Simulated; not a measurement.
Q: NbAs in space group I4_1md (No. 109; Nb on 4a, As on 4a) is relaxed with the unnamed program at the PBE level (PAW). What lattice parameters of the conventional cell result?

A: a = 3.473 Å, c = 11.750 Å.

Q: Give the free coordinates with the occupied sites.

A: In one choice of origin and axes:

```csv
atom,site,symmetry,x,y,z
Nb,4a,2mm.,0.0000,0.0000,0.7494
As,4a,2mm.,0.0000,0.0000,0.1676
```

Q: Is it a metal or does it have a gap at this level?

A: No gap at this level.

The cell was relaxed with PBE under the symmetry of its start. The run is not spin-polarised. A small band overlap can be real or an error of a semilocal functional. Spin–orbit coupling is left out wherever it is not named.

Potentials: the earlier of the program's two PAW sets.
